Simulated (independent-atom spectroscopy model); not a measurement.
**NaSbF₆: microprobe k-ratios**

Material: NaSbF₆, density 3.119 g/cm³ (from a cell in the Crystallography Open Database). Simulated microprobe data: single-scattering Monte Carlo (8000 tracks, Dirac elastic cross sections, Joy-Luo stopping), k-ratios against notional pure-element standards, absorption on the way out, no fluorescence or Coster-Kronig feeding. H to Be give no line. Absorption of lines under 1 keV comes from tables that are poor there, so their k-ratios are uncertain by tens of per cent; lines near an edge of the matrix are ill-defined too.

Beam 20 keV at normal incidence, take-off angle 40°.

```tsv
line	mass share (%)	k-ratio	k / mass fraction	escaping fraction	mean depth (nm)
Na Kα	8.9	0.0222	0.25	0.17	990
Sb Lα	47.1	0.420	0.89	0.88	880
F Kα	44.1	0.137	0.31	0.17	1000
```

Run: 0.71 s of CPU time on 1 thread of Intel(R) Xeon(R) Processor @ 2.60GHz (shared host), peak memory 0.87 GiB. The time includes the standards where they had not yet been cached.
